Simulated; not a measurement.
This cell of Mg2Si (antifluorite type, space group Fm-3m) is off equilibrium:

```
CELL_PARAMETERS angstrom
      0.00000     3.16298     3.16298
      3.16298     0.00000     3.16298
      3.16298     3.16298     0.00000
ATOMIC_POSITIONS crystal
  Si 0.00000 0.00000 0.00000
  Mg 0.34722 0.21759 0.15278
  Mg 0.75000 0.75000 0.75000
```

Method: PBEsol (plane waves to 420 eV, PAW, scalar-relativistic). k mesh 7×7×7 (Γ-centred), Fermi-Dirac smearing 0.05 eV. Energies are smeared free energies. Compression counts positive. As the smearing reaches across the gap at some points, energies and forces of such displacements shift with the k mesh and the smearing. Mg2Si was relaxed with its symmetry unable to fall.

Problem. What forces act on the atoms (eV/Å, Cartesian)?

Solution. 
```
atom      Fx      Fy      Fz
----  ------  ------  ------
Si1   -1.097   0.738   0.724
Mg2    1.909  -0.739  -1.009
Mg3   -0.813   0.001   0.285
```

Problem. What is the stress tensor (GPa)?

Solution. 
```
    3.8     -1.7     -0.9
   -1.7      1.9      2.9
   -0.9      2.9      2.1
```
The pressure, a third of the trace, is 2.6 GPa.

Problem. In it atom 2 sits (-0.410, 0.000, 0.205) Å away from its relaxed site. What is its energy relative to the relaxed cell?

Solution. 472 meV/cell.

(A displaced cell: forces are minus the slopes of the energy, force constants its curvatures, and phonons follow from these.)
